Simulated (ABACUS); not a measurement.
Set-up for a self-consistent single point of MgO (C2/m, 2 atoms in the cell; from Materials Project mp-1265, changed as shown).

```
CELL_PARAMETERS angstrom
      0.00000     2.09700     2.09700
      2.09700     0.00000     2.09700
      2.13894     2.13894     0.00000
ATOMIC_POSITIONS crystal
  Mg 0.00000 0.00000 0.00000
  O  0.50000 0.50000 0.50000
```

Computed with PBE, numerical atomic orbitals TZDP (confined pseudo-atomic orbitals with Gaussian additions; energy shift 0.01 Ry), PseudoDojo 0.5 standard norm-conserving PBE (tails mended) pseudopotentials in ABACUS 3.10.1.

ABACUS settings:

| key | value |
|---|---|
| basis | TZDP numerical atomic orbitals, energy shift 0.01 Ry |
| KPT | Gamma 12 12 12 0 0 0 |
| basis_type | lcao |
| dft_functional | PBE |
| ecutwfc | 100 Ry |
| smearing_method | fixed |
| potentials | PseudoDojo 0.5 standard norm-conserving PBE (tails mended) |
| symmetry | 1 |
| symmetry_prec | 1e-05 |
| ks_solver | genelpa |
| scf_nmax | 100 |
| scf_thr | 1.0e-06 |
| mixing_type | pulay |

Results:

* **Number of valence electrons**: 16
* **Number of bands**: 18
* **Number of k-points after the program's reduction**: 476
* **Size of the basis**: 45
* **Number of SCF iterations**: 8
* **Free energy E − TS**: -2069.3230 eV
* **Top of the valence band (on the code's own zero)**: 8.09 eV
* **Gap on the k-point mesh**: 4.60 eV
* **Pressure**: 4.48 GPa

Stress (GPa, positive for compression):
```
 3.75  -2.84   1.49
-2.84   3.75   1.49
 1.49   1.49   5.94
```

The gap is read on the k-point mesh of the run and can differ from the gap over the whole zone at this level.

For comparison: a first run was changed to give this one (lattice vector c scaled by 1.02), and from it to this one the free energy falls by 4.0 meV/atom, the pressure goes from 7.89 to 4.48 GPa and the gap on the mesh goes from 4.882 to 4.596 eV.

The atom-centred basis is finite, which shifts total energies, pressures and gaps against plane waves. The structure comes from a collection of computed structures, made at another level of theory; the collection holds predicted forms beside known ones.

Cost on one core: about 23 core-seconds (a rough figure).

The atomic orbitals were generated for these runs; they are not ABACUS's published sets and were checked against plane waves on a few crystals only.

“Tails mended”: in these copies of the files the far tail of each local potential was reset to the Coulomb form.
